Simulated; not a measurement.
**All-electron single point on CaSe3**

The cell: CaSe3 in a generated model structure, strained or displaced out of its symmetry, 4 atoms, 26.41 Å³ an atom.

Lattice vectors (Å):
```
 4.5750 -0.0809  0.1268
-0.0809  4.7396 -0.0641
 0.1268 -0.0641  4.8774
```

```json
{"atom": "Ca1", "x": "0.2776", "y": "0.8670", "z (fractional)": "0.2611"}
{"atom": "Se2", "x": "0.2779", "y": "0.3782", "z (fractional)": "0.8207"}
{"atom": "Se3", "x": "0.8134", "y": "0.8835", "z (fractional)": "0.8113"}
{"atom": "Se4", "x": "0.7882", "y": "0.3419", "z (fractional)": "0.2927"}
```

Calculated by all-electron full-potential LAPW: PBE, scalar-relativistic, point nuclei, basis target 0.0025 meV an atom. Sampling: 2×2×2 (shift 0.5, 0.5, 0.5) k-points, Fermi–Dirac smearing of 0.15 eV. No spin polarisation. With so few k-points the values aren't converged over the zone. Atoms are numbered as listed.

**Question.** Predict forces, stress and pressure.

**Answer.** 
Forces in eV/Å:
```
Ca1 -0.094  0.044 -0.134
Se2  0.200 -0.031 -0.165
Se3 -0.117 -0.218 -0.061
Se4  0.011  0.205  0.360
```

Stress tensor (GPa, compression positive), pressure -5.60 GPa:
```
-7.49 -0.42  1.55
-0.42 -5.77 -1.16
 1.55 -1.16 -3.53
```

Cost: the PBE single point behind this (4 atoms in its input) needed 86 s of wall time on one thread (processor not recorded). Launch command: `dft run in.yaml --backend cpu --pin off --plain --threads 1 --events-out e.ndjson --runs-dir o`. The host was shared, and the program was a development build.
